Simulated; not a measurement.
In PBE in a plane-wave PAW code, MgAl₂Ge₂ in the trigonal phase (P-3m1; Mg on 1a, Al on 2d, Ge on 2d) relaxes to a = 4.132 Å, c = 6.814 Å. Mg has 6 nearest neighbours from 2.89 Å (octahedral); Al has 4 nearest neighbours from 2.55 Å (tetrahedral). Against the elements it lies at -0.086 eV/atom, with no fitted shifts.

Electronic character: metallic (no gap).

The workflow started from a Materials Project entry (that database holds measured and hypothetical structures alike); the Crystallography Open Database copy checked does not list it. Whether it is the stable phase at ambient conditions was not checked. Symmetry was held in the PBE relaxation; its stability against distortions is not shown here. The references are the lowest solids computed at this level, not always the standard phases. Spin–orbit coupling is left out wherever it is not named.

Potentials: the later of the program's two PAW sets.
